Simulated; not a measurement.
## How far is this SnP5 from the hull?

Computed with an electronic-structure code, DFT PBE, scalar-relativistic, plane waves, PAW. All cells share a 420 eV cutoff and Γ-centred k meshes spaced at most about 0.3 Å⁻¹ (about 0.25 or finer for metals, 2π included). No spin polarisation.

Formation energies are uncorrected and refer to the elements' standard structures at the same level. The references include grey tin and black phosphorus.

All energies are static (0 K, no zero-point motion). In SnP5 P6/mmm an odd number of electrons in the primitive cell allows no gap without spin; a larger cell or a magnetic state could open one. The reference form of P is held partly by dispersion forces, which this level lacks.

The competitors are the elements and 3 reference phases of this chemical system (from databases or known types: Sn4P3, SnP, SnP3), relaxed at the same level; other known phases may be missing.

The candidate was reached from: random cell.

```cif
data_structure
_symmetry_space_group_name_H-M 'P6/mmm'
_symmetry_Int_Tables_number 191
_cell_length_a 4.8875
_cell_length_b 4.8875
_cell_length_c 7.8540
_cell_angle_alpha 90.000
_cell_angle_beta 90.000
_cell_angle_gamma 120.000
_cell_volume 162.48
loop_
_atom_site_label
_atom_site_type_symbol
_atom_site_symmetry_multiplicity
_atom_site_Wyckoff_symbol
_atom_site_fract_x
_atom_site_fract_y
_atom_site_fract_z
_atom_site_occupancy
Sn1 Sn 1 b 0.00000 0.00000 0.50000 1
P1 P 3 f 0.50000 0.00000 0.00000 1
P2 P 2 e 0.00000 0.00000 0.14253 1
```

Question: Where does it stand against these competitors?

Answer: Not stable. Its formation energy is 0.854 eV/atom. The lowest competing mixture at this composition is this:

```tsv
phase	space group	source	share of atoms	ΔE_f (eV/atom)
P	-	element	0.3333	-0.0005
SnP3	R-3m (No. 166)	COD	0.6667	-0.040
```

The lowest database cell of P (-0.0005) lies slightly below the reference, hence the non-zero entry.

The mixture lies at -0.027 eV/atom, and the candidate lies 0.88 eV/atom above it. The candidate matches no cell in the subsets of the Crystallography Open Database and the Materials Project at hand. The margin is far too high for a likely synthesis. It holds P–P nets (shortest 2.24 Å).
